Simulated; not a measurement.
## Data sheet: BaAg₂SnSe₄ (DFT)

BaAg₂SnSe₄:
Space group I222 (No. 23); a = 7.0588 Å, b = 7.4125 Å, c = 8.3193 Å, α = 90.00°, β = 90.00°, γ = 90.00°

```csv
atom,site,symmetry,x,y,z
Ba,2a,222,0.0000,0.0000,0.0000
Ag,4j,..2,0.0000,0.5000,0.1777
Sn,2c,222,0.0000,0.0000,0.5000
Se,8k,1,0.2069,0.1993,0.3228
```
(The calculation used a cell of 8 atoms; values per cell refer to that cell.)

Space group I222 (No. 23); conventional cell a = 7.059 Å, b = 7.413 Å, c = 8.319 Å, α = β = γ = 90.00°.

Method: PBEsol (plane waves, PAW). Structure relaxed to zero pressure with the same functional. Other levels are named where they apply.

### Cell and energy

```
Item                                                          Result
-----------------------------------------------------  -------------
Volume per atom                                             27.21 Å³
Density                                                   6.01 g/cm³
Formation energy from the elements (no fitted shifts)  -0.71 eV/atom
```

### Electronic structure

```
Property                                                                                                   Result
------------------------------------  ---------------------------------------------------------------------------
Electronic character                  no gap, with almost no states at the Fermi level (zero-gap or semimetallic)
Density of states at the Fermi level                                 0.00 states/eV per atom (mean over ±0.08 eV)
```

### Mechanics

```
Item                                   Value
----------------------------------  --------
Bulk modulus (Birch–Murnaghan fit)  32.5 GPa
Pressure derivative B′                   6.1
```

### Charges

```
Property                                          Value
-------------  ----------------------------------------
Bader charges  Ba +1.43, Ag +0.18, Sn +1.13, Se -0.73 e
```

The workflow started from a Materials Project entry (that database holds measured and hypothetical structures alike); the Crystallography Open Database files this formula in space group No. 23, but the cells were not matched. Its standing as an ambient phase is unchecked. The cell was relaxed with PBEsol under the symmetry of its start; its stability against distortions is not shown here. No spin polarisation was allowed. The references are the lowest solids computed at this level, not always the standard phases. Scalar-relativistic: spin–orbit coupling is off unless named, which matters more the heavier the elements.

Potentials: the later of the program's two PAW sets.
